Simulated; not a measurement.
**What moves the field gradients of MoS2 with phosphorus replacing Mo?**

Cell of run 1: a supercell of MoS2 (space group P6_3/mmc) built from a structure deposited in the COD, with all atoms left at the host's positions.

Space group P-6m2 (No. 187); a = 6.3380, c = 12.3240 Å, γ = 120.00°.

```csv
site,Wyckoff,site symmetry,x,y,z
P,1a,-6m2,0.0000,0.0000,0.0000
Mo2,3j,mm2,0.0000,0.5000,0.0000
Mo5,3k,mm2,0.1667,0.8333,0.5000
Mo8,1f,-6m2,0.6667,0.3333,0.5000
S9,2g,3m.,0.0000,0.0000,0.3730
S10,6n,.m.,0.0000,0.5000,0.3730
S13,6n,.m.,0.1667,0.8333,0.8730
S16,2i,3m.,0.6667,0.3333,0.8730
```

One atom of each set is listed.

Relaxed positions (PBE, cell held):

P (0.0000, 0.0000, 0.0000)
Mo2 (0.0007, 0.5003, 0.0000)
Mo5 (0.1667, 0.8333, 0.5000)
Mo8 (0.6667, 0.3333, 0.5000)
S9 (0.0000, 0.0000, 0.3740)
S10 (0.0000, 0.5000, 0.3737)
S13 (0.1641, 0.8359, 0.8777)
S16 (0.6667, 0.3333, 0.8736)

All runs are DFT with the program (plane waves and PAW, scalar-relativistic unless spin–orbit coupling is named, Γ-centred meshes, Fermi–Dirac smearing where given) in this cell, at cell charge +1.

Run 1: PBE, atoms at the host's positions; 420 eV, 4×4×2 k-points, smearing 0.01 eV.
Run 2: PBE, atoms relaxed; 420 eV, 4×4×2 k-points, smearing 0.01 eV.
Run 3: r2SCAN, at the relaxed atoms; 500 eV, 4×4×2 k-points, smearing 0.01 eV.

```csv
run,P V_zz (η),Mo2 V_zz (η),Mo8 V_zz (η),S10 V_zz (η),S13 V_zz (η)
1,-1.39 (0.00),-10.73 (0.20),-6.44 (0.00),-4.58 (0.01),4.86 (0.94)
2,?,?,?,?,?
3,-1.57 (0.00),-11.43 (0.31),-6.74 (0.00),-4.84 (0.01),5.93 (0.93)
```

V_zz in 10²¹ V/m²; 5 of the 8 sets of like atoms are followed.

**Question.** Estimate the row of run 2.

**Answer.** P: -1.67 (0.00); Mo2: -10.91 (0.41); Mo8: -6.68 (0.00); S10: -4.79 (0.01); S13: 5.55 (0.97). It lies nearest to run 3, from whose tensors on these sites it differs by 0.68 at most (largest principal value of the difference, on Mo2). Taken one at a time, the positions of the atoms (as given or relaxed) move the tensors on these sites by up to 1.23 (largest principal value of the change, on Mo2), the functional (r2SCAN with its higher cutoff) by 0.68 (Mo2). Without a gap such differences can lie within the error of the k-mesh, so this order isn't firm.

The defect repeats with the cell of 24 atoms, so it feels its images: sites between two images don't show the values beside a lone defect, and zeros or small values of η there can come from the images' arrangement. Mo and S carry a gradient in the pure host already, so the values there aren't the defect's effect alone. A uniform background compensates the cell's charge. Without spin–orbit coupling (the program notes it for Mo) the gradients can shift by some per cent, and by up to a factor of two, as the program warns. The relaxation keeps the site symmetry -6m2 of the start, so the impurity can't leave its site; a distortion that would localise the partly filled state isn't explored. In run 1 the atoms aren't at the calculated equilibrium (largest force 0.80 eV/Å). In runs 1, 2, 3 the defect cell has no gap above 0.1 eV, so the values hang on the smearing and the k-mesh. The run isn't spin-polarised, and a state with spin may lie lower.

Time and hardware: 3 timed runs behind this (inputs of 24 atoms) took 73 s to 3.7 min of wall time each, on one thread of Arm Neoverse V1. Launch command: `dft run input.yaml --threads 1 --pin off --max-ram 3072MiB --backend cpu --events-out ev --progress --plain --runs-dir out`. The machines were shared, and the program was a development build.
